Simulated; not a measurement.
rocksalt-structured CmBi

Method: PBE, scalar-relativistic; collinear spin; PAW, 420 eV, Γ-centred 10×10×10 mesh, 0.05 eV Gaussian smearing. The datasets are the program's generated set soft_2.

```
Cm Bi
1.0
     0.00000    3.22940    3.22940
     3.22940    0.00000    3.22940
     3.22940    3.22940    0.00000
Cm Bi
1 1
Direct
  0.50000 0.50000 0.50000
  0.00000 0.00000 0.00000
```

The compound is reported in the structure type of the start.

Magnetic state: ferromagnetic, site spin moments Cm 6.81; Bi -0.06 μB.

The run above is the reference. The same cell was run again with other input settings; several of them aren't fit for production, so the rows show the settings' effect and aren't properties of the material.

```tsv
keys changed	outcome	ΔE (meV/atom)	P (GPa)	gap on the mesh (eV)	cell moment (μB)	largest force component (eV/Å)	SCF iterations	rough core-seconds	new warnings
none (reference)	converged	0.0	0.0	metal	7.00	0.000	–	–	–
basis.ecutwfc: 420 → "500 eV"; scf.n_extra_bands: 2	refused	–	–	–	–	–	0	0.1	–
kpoints.mp_grid.grid: [10, 10, 10] → [15, 15, 15]	converged	0.3	0.0	metal	7.00	0.000	9	28	–
hamiltonian.pseudopotentials: {"kind": "nc"}; hamiltonian.dispersion: "d4"	converged	–	-20.3	metal	6.99	0.000	24	26	cutoff below recommended
hamiltonian.hubbard: {"sites": [{"species": "Cm", "l": "f", "u_eff": 3.0}], "double_counting": "fll"}; kpoints.mp_grid.grid: [10, 10, 10] → [12, 12, 12]	converged	–	0.4	metal	7.00	0.000	9	22	filled band counts differ across k points
```

ΔE is the energy with the smearing extrapolated to zero. It is left out where the change alters the Hamiltonian or the spin treatment. The varied runs start from atomic densities (corrected by the program's trained start where that serves), with the default search for lower states unless a row changes it, while the reference went on from a saved state, so a magnet may end in another state whatever the setting.

- Message for «basis.ecutwfc: 420 → "500 eV"; scf.n_extra_bands: 2»: inconsistent input (scf.n_extra_bands): n_bands = 19 cannot host the net starting moment |Σ_I m_I| = 7.0000 μB: with N_el = 33 the majority spin channel must hold (N_el + |M|)/2 = 20.0000 electrons at no more than one per band — at least 20 bands (19 bands cap the reachable moment at 2·n_bands − N_el = 5.0000 μB); …

Question: What happens with these changes: scf.occupations.method: "gaussian" → "fermi_dirac"; scf.occupations.width: 0.05 → 0.2?

Answer: outcome converged, ΔE (meV/atom) 12.5, P (GPa) 0.2, gap on the mesh (eV) metal, cell moment (μB) 6.84, largest force component (eV/Å) 0.000, SCF iterations 11, rough core-seconds 16.

Question: What happens with these changes: hamiltonian.xc: "pbe" → "pbesol"; scf.mixing.preconditioner: "kerker"?

Answer: outcome converged, P (GPa) -2.8, gap on the mesh (eV) metal, cell moment (μB) 7.00, largest force component (eV/Å) 0.000, SCF iterations 10, rough core-seconds 13.

Other pseudopotential files need their own cutoff; where it is too low, pressure and moments show the cutoff and not the files.

The pair part of a dispersion correction pulls inward (a three-body part mostly pushes out), and in metals and ionic crystals with large ions it often overbinds.

2 further runs (cut off, refused for memory, with changed atoms or starts, or in doubt) are left out.

Of the reference: Without a U the 5f levels of Cm lie too near the Fermi level, so their share of the states there, and what hangs on it, is overstated. For elements this heavy, spin–orbit coupling would shift levels and gaps; it isn't included here. The run wasn't fully tested for a lower electronic state. Site moments are of spin, integrated over atomic spheres. The moments were started parallel, and the real magnetic order may be another.
